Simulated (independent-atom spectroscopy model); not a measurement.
# BaTbF₆: ion backscattering

Material: BaTbF₆, density 5.522 g/cm³ (from a cell in the Crystallography Open Database). Calculated for a thin film: kinematic factor at the mean atomic weight, Rutherford cross section in the laboratory frame with L'Ecuyer screening, area = atoms × cross section. Energy loss, isotope splitting and nuclear resonances are left out, resolution is ideal, and atoms about as light as the ion give no peak.

Conditions: 2 MeV ⁷Li ions, scattering angle 170°.

| energy (keV) | assignment | relative intensity | kinematic factor | cross section (b/sr) |
| --- | --- | --- | --- | --- |
| 429 | F | 8.8 | 0.2146 | 0.179 |
| 1633 | Ba | 74.4 | 0.8163 | 9.08 |
| 1678 | Tb | 100.0 | 0.8392 | 12.2 |
